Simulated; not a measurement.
## Computed properties of LiGaO₂

LiGaO₂:
```yaml
crystal:
  lattice:
    - [1.47321, 0.85056, 4.87482]
    - [-1.47321, 0.85056, 4.87482]
    - [0.00000, -1.70112, 4.87482]
  atoms:
    - { symbol: Ga, position: [0.00000, 0.00000, 0.00000] }
    - { symbol: Li, position: [0.50000, 0.50000, 0.50000] }
    - { symbol: O, position: [0.25834, 0.25834, 0.25834] }
    - { symbol: O, position: [0.74166, 0.74166, 0.74166] }
```

Space group R-3m (No. 166); conventional cell a = 2.9464 Å, b = 2.9464 Å, c = 14.6245 Å, α = 90.00°, β = 90.00°, γ = 120.00°.

Method: the unnamed program at the PBE level (PAW). Structure relaxed to zero pressure with the same functional. Other levels are named where they apply.

Cell and energy:

- Volume per atom = 9.16 Å³
- Density = 4.92 g/cm³
- Formation energy from the elements (no fitted shifts) = -187 kJ/mol-atom

Electronic structure:

- Band gap = 3.77 eV (indirect)
- Valence-band maximum = off the standard path, at k = (-0.010, 0.172, -0.182) in fractions of the reciprocal vectors
- Conduction-band minimum = at Γ
- Smallest direct gap on the standard path = 3.96 eV
- Electron effective mass = 0.35, 0.35, 0.50 mₑ (principal values)

Mechanics:

Bulk modulus (Birch–Murnaghan fit): 120 GPa
Pressure derivative B′: 4.3

A made-up cell: these elements were put on the sites of a structure type; the Crystallography Open Database copy checked does not list it. COD files the formula under space group No. 33. Whether it is the stable phase at ambient conditions was not checked. Symmetry was held in the PBE relaxation; its stability against distortions is not shown here. The references are the lowest solids computed at this level, not always the standard phases (solids in place of the gases). Scalar-relativistic: spin–orbit coupling is off unless named, which matters more the heavier the elements.

Potentials: the later of the program's two PAW sets.
